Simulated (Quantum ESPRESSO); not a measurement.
# CsCl (Pm-3m) under strain

```
CELL_PARAMETERS angstrom
      4.14370     0.00000     0.00000
      0.00000     4.14370     0.00000
      0.00000     0.00000     4.14370
ATOMIC_POSITIONS crystal
  Cs 0.00000 0.00000 0.00000
  Cl 0.50000 0.50000 0.50000
```
The cell was made here from a computed Materials Project entry: atoms relaxed in the unchanged cell (PBE without dispersion, pw.x of a modified build of Quantum ESPRESSO, symmetry kept). The parent is CsCl in Pm-3m. Stability against distortions was not tested.

The last row's change in full: strained by +2 % along the cube axis and by -1 % across it, atoms relaxed (PBE, pw.x of Quantum ESPRESSO); the other rows go along the same path.

Method: field gradients by PBE PAW (JTH datasets; density from pw.x of Quantum ESPRESSO, gradients reconstructed from it by a script), 25 Ha, k-mesh 6×6×6 through Γ. Values are those of the named site's first atom. Cores are frozen. Against all-electron runs on small test molecules, this scheme's |Vzz| missed by −3 to −9 % on Cl. Cs had no test against all-electron runs. Spin–orbit coupling is left out, a limit on Cs. Static lattice: thermal averaging is not included.

Unchanged cell: Vzz Cs (a.u.) = 0.000, Vzz Cl (a.u.) = 0.000.

Question: How do these values move along the path (axial strain (%): -2, -1, +1, +2)?

Answer: 
| axial strain (%) | Vzz Cs (a.u.) | Vzz Cl (a.u.) |
|---|---|---|
| -2 | 0.155 | -0.053 |
| -1 | 0.078 | -0.026 |
| 0 | 0.000 | 0.000 |
| +1 | -0.078 | 0.026 |
| +2 | -0.157 | 0.051 |

As single numbers, gradients under 0.02 a.u. lie near what cutoff and mesh leave (some 0.003 a.u. in our sweeps); these rows share cutoff and mesh counts, so their differences are steadier.
